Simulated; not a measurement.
V₃O₅:
```yaml
crystal:
  lattice:
    - [4.98345, 2.45562, 0.00000]
    - [-4.98345, 2.45562, 0.00000]
    - [-2.65531, 0.00000, 6.49329]
  atoms:
    - { symbol: V, position: [0.37856, 0.63430, 0.78190] }
    - { symbol: V, position: [0.62144, 0.36570, 0.21810] }
    - { symbol: V, position: [0.36570, 0.62144, 0.28190] }
    - { symbol: V, position: [0.63430, 0.37856, 0.71810] }
    - { symbol: V, position: [0.00000, 0.00000, 0.50000] }
    - { symbol: V, position: [0.00000, 0.00000, 0.00000] }
    - { symbol: O, position: [0.80666, 0.80666, 0.25000] }
    - { symbol: O, position: [0.19334, 0.19334, 0.75000] }
    - { symbol: O, position: [0.95778, 0.34322, 0.33774] }
    - { symbol: O, position: [0.04222, 0.65678, 0.66226] }
    - { symbol: O, position: [0.65678, 0.04222, 0.83774] }
    - { symbol: O, position: [0.34322, 0.95778, 0.16226] }
    - { symbol: O, position: [0.25985, 0.42485, 0.05525] }
    - { symbol: O, position: [0.74015, 0.57515, 0.94475] }
    - { symbol: O, position: [0.57515, 0.74015, 0.55525] }
    - { symbol: O, position: [0.42485, 0.25985, 0.44475] }
```
The run is spin-polarised; directions of the spins, atom by atom: ↑ ↑ ↑ ↑ ↑ ↑ 0 0 0 0 0 0 0 0 0 0.

Relaxed with PBEsol. Special points in fractions of this cell's reciprocal vectors: Γ (0.000, 0.000, 0.000); C (0.321, 0.321, 0.000); C2 (-0.321, 0.679, 0.000); Y2 (-0.500, 0.500, 0.000); M2 (-0.500, 0.500, 0.500); D (-0.283, 0.717, 0.500); D2 (0.283, 0.283, 0.500); A (0.000, 0.000, 0.500); L2 (0.000, 0.500, 0.500); V2 (0.000, 0.500, 0.000).

Task: List the band energies nearest the Fermi level at these points for PBEsol in a plane-wave PAW code.

Result: In eV from the Fermi level; about four levels below and three above (degenerate sets whole), none deeper than 8.9 eV; points with the same levels are listed once.

```
k                       below                above
----  -----------------------  -------------------
Γ ↑   -0.43 -0.23 -0.10 -0.01       0.11 0.12 0.28
C ↑   -0.24 -0.23 -0.16 -0.07       0.35 0.36 0.46
Y2 ↑  -0.36 -0.26 -0.25 -0.12       0.19 0.21 0.43
M2 ↑  -0.38 -0.38 -0.03 -0.03  0.17 0.17 0.35 0.35
D ↑   -0.23 -0.23 -0.07 -0.07  0.12 0.12 0.41 0.41
A ↑     -0.33 -0.33 0.00 0.00  0.12 0.12 0.41 0.41
L2 ↑  -0.31 -0.30 -0.24 -0.04       0.02 0.13 0.20
V2 ↑  -0.37 -0.34 -0.28 -0.12       0.03 0.06 0.28
Γ ↓   -3.31 -3.21 -3.20 -3.08       0.57 0.80 0.81
C ↓   -3.70 -3.68 -3.67 -3.29       0.33 0.64 0.75
Y2 ↓  -3.66 -3.62 -3.20 -3.19       0.37 0.67 0.84
M2 ↓  -3.82 -3.82 -3.31 -3.31  0.72 0.72 0.88 0.88
D ↓   -3.71 -3.71 -3.39 -3.39  0.36 0.36 0.99 0.99
A ↓   -3.65 -3.65 -3.33 -3.33  0.54 0.54 0.91 0.91
L2 ↓  -3.81 -3.59 -3.51 -3.37       0.11 0.54 0.95
V2 ↓  -3.63 -3.56 -3.48 -3.37       0.02 0.65 0.88
```

Space group C2/c. The first step of the workflow began from a Materials Project structure, measured or hypothetical; the Crystallography Open Database files this formula in space group No. 15, but the cells were not matched. Whether it is the stable phase at ambient conditions was not checked. The spin orders were compared in a triclinic (P-1) starting cell, and the relaxed cell is C2/c; its stability against distortions is not shown here. The final state is ferromagnetic, chosen from 4 collinear starts compared on coarse meshes (ties went to the first, and starts can fall back to one state), not a proven ground state. No Hubbard U is applied. The compound may be a true metal, but semilocal functionals without U, or a wrong spin order, can also close a gap.

Potentials: the later of the program's two PAW sets.
